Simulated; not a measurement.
InSe:
```
InSe
1.0
    2.01429     1.16295     8.49143
   -2.01429     1.16295     8.49143
    0.00000    -2.32590     8.49143
In Se
2 2
Direct
  0.88916   0.88916   0.88916
  0.99865   0.99865   0.99865
  0.38150   0.38150   0.38150
  0.17298   0.17298   0.17298
```

Relaxed with r²SCAN+D4. Special points in fractions of this cell's reciprocal vectors: Γ (0.000, 0.000, 0.000); T (0.500, 0.500, 0.500); H2 (0.821, 0.179, 0.500); H0 (0.500, -0.179, 0.179); L (0.500, 0.000, 0.000); S0 (0.340, -0.340, 0.000); S2 (0.660, 0.000, 0.340); F (0.500, 0.000, 0.500).

Q: List the band energies nearest the valence-band maximum at these points for DFT-r²SCAN+D4 with PAW potentials.

A: In eV from the valence-band maximum; about four levels below and three above (degenerate sets whole), none deeper than 8.9 eV; points with the same levels are listed once.

| k | below | above |
|---|---|---|
| Γ | -1.35 -1.35 -1.30 -1.30 | 1.94 2.54 4.65 4.65 |
| T | -1.43 -1.43 -1.21 -1.21 0.00 | 0.85 2.57 4.58 4.58 |
| H2 | -3.69 -2.55 -2.24 -1.81 | 2.01 2.83 3.73 |
| L | -2.38 -2.35 -2.33 -1.70 | 1.54 2.28 4.08 |
| S0 | -3.71 -2.59 -2.23 -1.79 | 2.04 2.76 3.75 |
| F | -2.62 -2.55 -2.13 -1.54 | 1.57 2.23 3.75 |

Space group R3m. The first step of the workflow began from a Materials Project structure, measured or hypothetical; the Crystallography Open Database files this formula in space group No. 160, but the cells were not matched. This is the layered γ polytype, a common form of bulk InSe at ambient conditions; a β polytype (space group No. 194) is also known. The cell was relaxed with r²SCAN+D4 under the symmetry of its start; whether a distortion lowers the energy is not shown. Scalar-relativistic: spin–orbit coupling is off unless named, which matters more the heavier the elements.

Potentials: the later of the program's two PAW sets.
